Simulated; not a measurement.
## BaPtSb-type PaPdGe

Level of theory: DFT, PBEsol, scalar-relativistic, collinear spin; plane waves to 420 eV with PAW datasets, 8×8×10 k-mesh, Gaussian smearing of 0.05 eV. The datasets are the program's generated set soft_2.

```xyz
3
Lattice="4.3485 0.0000 0.0000 -2.1742 3.7659 0.0000 0.0000 0.0000 3.5155" Properties=species:S:1:pos:R:3 pbc="T T T"
Pa    0.0000    0.0000    0.0000
Pd    2.1742    1.2553    1.7578
Ge    0.0000    2.5106    1.7578
```

The cell came from substitution into a structure type; whether the compound takes it is for experiment to say.

Magnetic state: non-magnetic, site spin moments none.

Cell and atoms are those of this level's equilibrium.

Path: Γ–M–K–Γ–A–L–H–A | L–M | H–K, with Γ = (0.000, 0.000, 0.000), M = (0.500, 0.000, 0.000), K = (0.333, 0.333, 0.000), A = (0.000, 0.000, 0.500), L = (0.500, 0.000, 0.500), H = (0.333, 0.333, 0.500) in reciprocal vectors of the calculation's cell.

Task: Is it a metal or an insulator, and if it has a gap, where are the band edges on this path?

Result: A metal: bands cross the Fermi level.

Bands as a text map, energy in eV from the Fermi level (dashes), each leg drawn with the same width, + spin up, o spin down, # both:
```
  1.71 |    ## ######   ##            #                #         ##     ## 
  1.43 |      #  ## #####         ##   #  ####        #   #######      ## #
  1.14 |    ## ###########      ##  #################################### ##
  0.86 |#########        ################################################  
  0.57 |############################### ###################################
  0.29 | ####################          ################   #################
  0.00 |#######-###############------------------##---------#--###-#-##---#
 -0.29 |         ###    ##       ######    #########   #####       ##    # 
 -0.57 |    #####         #    ##  ##  ####         # #  #      ###     #  
 -0.86 |  ##               #     ##  #           ### #  #      #   ##      
 -1.14 | # #####            #  ##     #         #      #      #   #    #   
 -1.43 |###     #         ##### #      #       #    ####     #  ##   ##    
 -1.71 | #       #          #          #      #             #  #           
 -2.00 |  #       #      # #     #      ########    # #   ##        ###    
 -2.29 |   #       #    # #                    #######     #  #    #       
 -2.57 |                          ##### ##   ##        ###  ##      #      
 -2.86 |    #       #  # #             ##   #         #     ##       # #   
 -3.14 |     #       ## #              # ###         #    ###         # ###
 -3.43 |            ####                    ##      #  #     ##      ### ##
 -3.71 |##### ######### ######        #       ######          #######   ###
 -4.00 |  #########  ##  ###  ####      ##############  # ############# ###
 -4.29 |      ############        ######   #####  # # ######### ###########
 -4.57 |   ############## #    ####     #####   #### ##   ##   #####    ###
 -4.86 |#####        ##  ######    ##  # #   ###    #    #             # ##
 -5.14 |###         #  #   ####      ######## #     ##### ####        #    
 -5.43 |  #       ##       #   ###   ###       ##  #   ##     ##     #     
 -5.71 |   ## ####      ###       ####           ##     ##      #####      
 -6.00 |     #                                                             
        Γ      M      K      Γ      A      L      H      AL       MH      K
```

The calculation's cell holds 45 valence electrons, an odd number. Without magnetic order each band takes two, so one stays part-filled and the crystal must be a metal. (Only strong correlation, outside this picture, could make a Mott insulator of it.)

For elements this heavy, spin–orbit coupling would shift levels and gaps; it isn't included here. The starting moments died out; a magnetic state reached from other starts isn't excluded.

Cost: a run of the calculation behind this (3 atoms in its input, 2 SCF iterations) needed 37 s (wall time) on 4 threads (processor not recorded). The program was a development build.
